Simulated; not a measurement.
Data:

Starting cell, YN (rock salt):

```yaml
crystal:
  lattice:
    - [0.00000, 4.90583, 4.90583]
    - [2.45292, 0.00000, 2.45292]
    - [2.45292, 2.45292, 0.00000]
  atoms:
    - { symbol: N, position: [0.00000, 0.00000, 0.00000] }
    - { symbol: N, position: [0.50000, 0.00000, 0.00000] }
    - { symbol: Y, position: [0.25000, 0.50000, 0.50000] }
    - { symbol: Y, position: [0.75000, 0.50000, 0.50000] }
```

The atoms are displaced by Q × the pattern below (from a DFPT mode at L = (0.5, 0.0, 0.0), largest move 1; Q in Å), at fixed cell. It is one choice among 2 degenerate patterns. (q is in reciprocal vectors of the primitive cell; the cell shown is doubled to hold the pattern.)

| atom | x | y | z |
|---|---|---|---|
| Y3 | -0.285 | 0.520 | -0.805 |
| Y4 | 0.285 | -0.520 | 0.805 |

Atoms not listed stay in place.

Calculation: PBE (plane waves to 420 eV, PAW, scalar-relativistic). k mesh 6×12×12 (Γ-centred), Fermi-Dirac smearing 0.05 eV. The energy includes the smearing's −TS. YN is run without spin polarisation. YN was relaxed with its symmetry unable to fall. ΔE is measured from the undisplaced structure.

The scan covers Q from -0.280 to 0.280 Å in 13 points.

Which space group does the distorted structure have?

P-1 (No. 2), lowered from Fm-3m.

What is the energy change at Q = 0.280 Å?

465 meV/cell.

What harmonic wavenumber does the curvature at Q = 0 give?

133 cm⁻¹.

(A displaced cell: forces are minus the slopes of the energy, force constants its curvatures, and phonons follow from these.)
